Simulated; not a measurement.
TlBr:
```yaml
crystal:
  lattice:
    - [3.99124, 0.00000, 0.00000]
    - [0.00000, 3.99124, 0.00000]
    - [0.00000, 0.00000, 3.99124]
  atoms:
    - { symbol: Tl, position: [0.00000, 0.00000, 0.00000] }
    - { symbol: Br, position: [0.50000, 0.50000, 0.50000] }
```

Cartesian axes are those of the cell as given.

**Question.** Give the high-frequency dielectric tensor and the Born effective charge tensors of the independent atoms from DFPT, the unnamed program at the r²SCAN+D4 level (PAW).

**Answer.** 
ε∞:
```
5.47  0.00  0.00
0.00  5.47  0.00
0.00  0.00  5.47
```
Z* of atom 1 (Tl), rows: field, columns: displacement, in e:
```
2.09  0.00  0.00
0.00  2.09  0.00
0.00  0.00  2.09
```
Z* of atom 2 (Br), rows: field, columns: displacement, in e:
```
-2.09   0.00   0.00
 0.00  -2.09   0.00
 0.00   0.00  -2.09
```

Static charges for comparison (Bader): Tl1 +0.68, Br2 -0.68 e. Born charges measure polarisation by displacement and can exceed these by far.

Space group Pm-3m (CsCl type). Symmetry was held in the r²SCAN+D4 relaxation; phonons on a q-mesh show no instability. Spin–orbit coupling is left out wherever it is not named.

Potentials: the later of the program's two PAW sets.
